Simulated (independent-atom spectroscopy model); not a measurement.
**X-ray fluorescence of Lu₂Si₅Ni₃**

Material: Lu₂Si₅Ni₃, density 7.533 g/cm³ (from a DFT-relaxed cell). Calculated with the Sherman equation for a thick sample under monochromatic light: primary fluorescence only, ideal detector. Only a fixed set of main lines is modelled (Kα, Kβ; from Sc Lℓ, Lη, Lα, Lβ1-4,6,15, Lγ1-3; from Gd Mα and Mβ, which are rough), and Siegbahn partners within 80 eV are merged at their weighted mean. Lines under 1 keV or 0.3 % are left out.

Conditions: 12 keV photons, incidence 90°, take-off 30° from the surface.

```csv
energy (keV),assignment,relative intensity,depth (μm)
1.582,"Lu Mα1,2",1.6,0.36
1.633,Lu Mβ,0.33,0.25
6.753,Lu Lℓ,3.2,2.7
7.472,"Ni Kα1,2",100.0,3.3
7.650,"Lu Lα1,2",88.8,3.4
7.857,Lu Lη,1.5,3.5
8.265,"Ni Kβ1,3",15.8,3.8
8.607,Lu Lβ4,5.9,2.8
8.709,Lu Lβ1,45.8,2.9
8.738,Lu Lβ6,0.81,2.9
8.847,Lu Lβ3,8.1,3.0
9.048,"Lu Lβ2,15",13.9,3.1
10.144,Lu Lγ1,7.6,2.7
10.490,"Lu Lγ2,3",2.9,2.4
```

The depth is the 1/e sampling depth of each line in this geometry.

No peak is listed for Si: its lines are not excited, lie outside the range or fall under the cut.
